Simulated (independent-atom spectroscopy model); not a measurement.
# Electron backscattering and penetration of CoSnH₁₂O₆F₆

Material: CoSnH₁₂O₆F₆, density 2.307 g/cm³ (from a DFT-relaxed cell). Monte Carlo simulation with 6000 electron tracks, free-atom Dirac elastic cross sections and the Joy-Luo stopping power; no straggling, secondaries or channelling.

Input settings:

```yaml
task: "sem"
elements: ["Co", "Sn", "H", "O", "F"]
counts: [1, 1, 12, 6, 6]
density: 2.307   # g/cm^3
beam_energy: [2, 7, 15]   # keV
tilt: 30   # deg
```

Beam tilt 30° from the normal.

```csv
beam (keV),backscatter coefficient,mean exit energy / beam energy,depth holding 99 % of tracks (nm),median deposition depth (nm),radius holding 90 % of exits (nm)
2,0.22,0.65,87,28,49
7,0.24,0.66,630,200,380
15,0.25,0.66,2200,730,1400
```

Run: 0.63 s of CPU time on 1 thread of Intel(R) Xeon(R) Processor @ 2.60GHz (shared host), peak memory 0.87 GiB.
